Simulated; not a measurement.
An input:

Input:
```yaml
crystal:
  lattice:
    - [4.2045630126, 1.5563917816, 0.0]
    - [-4.2045630126, 1.5563917816, 0.0]
    - [-3.4945336305, 0.0, 6.2473319186]
  atoms:
    - { symbol: V, position: [0.1562894654, 0.8437105346, 0.6982446652] }
    - { symbol: V, position: [0.8437105346, 0.1562894654, 0.3017553348] }
    - { symbol: P, position: [0.857164028, 0.142835972, 0.9696857289] }
    - { symbol: P, position: [0.142835972, 0.857164028, 0.0303142711] }
    - { symbol: P, position: [0.6008804407, 0.3991195593, 0.4034424999] }
    - { symbol: P, position: [0.3991195593, 0.6008804407, 0.5965575001] }
kpoints:
  mp_grid: { grid: [14, 14, 7] }
hamiltonian:
  xc: r2scan
  pseudopotentials: { kind: paw }
scf:
  occupations: { method: gaussian, width: 0.05 }
relax:
  f_tol: 0.01
  max_steps: 60
  cell: { stress_tol: 0.015 }
output: { eigenvalues: true }
```

Problem. How many symmetry operations and irreducible k-points will the run report?

Solution. 4 operations, 372 of 1372 k-points.

Problem. With a cutoff of 500 eV, how many plane waves at Γ?

Solution. 2095.

It took roughly 2.2 core-minutes on shared server cores.

Space group C2/m. The first step of the workflow began from a Materials Project structure, measured or hypothetical; the Crystallography Open Database copy checked does not list it. Its standing as an ambient phase is unchecked. The r²SCAN relaxation kept the symmetry of its start; its stability against distortions is not shown here. The run is not spin-polarised.

Potentials: the later of the program's two PAW sets.

The program is a plane-wave DFT code.
